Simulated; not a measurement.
BaBrF:
```yaml
crystal:
  lattice:
    - [4.54160, 0.00000, 0.00000]
    - [0.00000, 4.54160, 0.00000]
    - [0.00000, 0.00000, 7.59815]
  atoms:
    - { symbol: Ba, position: [0.50000, 0.00000, 0.19060] }
    - { symbol: Ba, position: [0.00000, 0.50000, 0.80940] }
    - { symbol: Br, position: [0.50000, 0.00000, 0.64842] }
    - { symbol: Br, position: [0.00000, 0.50000, 0.35158] }
    - { symbol: F, position: [0.00000, 0.00000, 0.00000] }
    - { symbol: F, position: [0.50000, 0.50000, 0.00000] }
```

Relaxed with PBE. Special points in fractions of this cell's reciprocal vectors: Γ (0.000, 0.000, 0.000); X (0.000, 0.500, 0.000); M (0.500, 0.500, 0.000); Z (0.000, 0.000, 0.500); R (0.000, 0.500, 0.500); A (0.500, 0.500, 0.500).

Task: List the band energies nearest the valence-band maximum at these points for PBE in a plane-wave PAW code.

Result: In eV from the valence-band maximum; about four levels below and three above (degenerate sets whole), none deeper than 8.9 eV; points with the same levels are listed once.

| k | below | above |
|---|---|---|
| Γ | -0.75 -0.75 -0.06 0.00 0.00 | 4.87 5.24 6.01 |
| X | -0.62 -0.62 -0.30 -0.30 | 5.86 5.86 6.30 6.30 |
| M | -0.63 -0.63 -0.31 -0.31 | 6.18 6.18 6.79 6.79 |
| Z | -0.67 -0.67 -0.52 -0.05 -0.05 | 5.40 5.56 6.22 |
| R | -0.59 -0.59 -0.26 -0.26 | 6.08 6.08 6.95 6.95 |
| A | -0.58 -0.58 -0.31 -0.31 | 6.84 6.84 6.98 6.98 |

Space group P4/nmm. The workflow started from an entry of the Crystallography Open Database (COD). Its standing as an ambient phase is unchecked. The PBE relaxation kept the symmetry of its start; whether a distortion lowers the energy is not shown. Scalar-relativistic: spin–orbit coupling is off unless named, which matters more the heavier the elements.

Potentials: the later of the program's two PAW sets.
